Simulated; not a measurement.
The relaxed structure here is a generated cell of Ti3Al: the first start was made by placing the elements on the sites of a structure type, and the end was not matched to a known phase here, so it may be hypothetical. Known forms of Ti3Al include space group No. 194.

A relaxed structure of Ti$_{3}$Al. Space group P-62m (No. 189). These are PBEsol (plane waves to 420 eV, PAW, scalar-relativistic) values and carry that method's errors.

```cif
data_Al2Ti6
_chemical_formula_sum 'Ti6 Al2'
_space_group_name_H-M_alt 'P 1'
_space_group_IT_number 1
_cell_length_a 7.24003
_cell_length_b 7.24003
_cell_length_c 2.95905
_cell_angle_alpha 90.000
_cell_angle_beta 90.000
_cell_angle_gamma 120.000
loop_
_space_group_symop_operation_xyz
  'x, y, z'
loop_
_atom_site_label
_atom_site_type_symbol
_atom_site_fract_x
_atom_site_fract_y
_atom_site_fract_z
_atom_site_occupancy
Ti1 Ti 0.23500 0.00000 0.00000 1
Ti2 Ti 0.40291 0.40291 0.50000 1
Ti3 Ti 0.00000 0.23500 0.00000 1
Ti4 Ti 0.59709 0.00000 0.50000 1
Ti5 Ti 0.76500 0.76500 0.00000 1
Ti6 Ti 0.00000 0.59709 0.50000 1
Al1 Al 0.33333 0.66667 0.00000 1
Al2 Al 0.66667 0.33333 0.00000 1
```

```yaml
volume_per_atom: 16.79 Å³
density: 4.22 g/cm³
band_gap: zero (metallic)
Density of states at the Fermi level: about 1.3 states/eV/atom (0.05 eV Fermi–Dirac broadening, 8×8×16 k-mesh)
shortest_distances: Al–Ti 2.66 Å; Ti–Ti 2.94 Å; Al–Al 2.96 Å
k-mesh: 8×8×16
```

The calculation was run without spin polarisation, so it doesn't test for magnetism.

It was reached from a disturbed copy of a P6₃22 (No. 182) cell, against which it lies -0.30 eV/atom.
